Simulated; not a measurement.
W₂CS₂:
```
CELL_PARAMETERS angstrom
      3.06634     0.00000     0.00000
     -1.53317     2.65553     0.00000
      0.00000     0.00000    38.00000
ATOMIC_POSITIONS crystal
  S  0.00000 0.00000 0.42203
  W  0.66667 0.33333 0.46483
  C  0.00000 0.00000 0.50000
  W  0.33333 0.66667 0.53517
  S  0.00000 0.00000 0.57797
```
The layer is periodic in x and y and isolated along z.

Relaxed with PBE. Special points in fractions of this cell's reciprocal vectors: Γ (0.000, 0.000, 0.000); M (0.500, 0.000, 0.000); K (0.333, 0.333, 0.000).

**Question.** List the band energies nearest the Fermi level at these points for PBE with spin–orbit coupling in a plane-wave PAW code.

**Answer.** In eV from the Fermi level; about four levels below and three above (degenerate sets whole), none deeper than 8.9 eV; points with the same levels are listed once.

```json
[
 {"k": "Γ", "below": "-0.13 -0.13 -0.11 -0.11", "above": "1.61 1.61 2.34 2.34"},
 {"k": "M", "below": "-1.54 -1.54 -0.02 -0.02", "above": "2.46 2.46 2.72 2.72"},
 {"k": "K", "below": "-0.66 -0.66 -0.28 -0.28", "above": "1.76 1.76 1.76 1.76"}
]
```

Space group P-3m1 (M2XT2 MXene (hcp sites)-type). The layer was typed in or built on a layer type; whether it exists free-standing was not checked. The PBE relaxation kept the symmetry of its start; whether a distortion lowers the energy is not shown. No spin polarisation was allowed.

Potentials: the later of the program's two PAW sets.
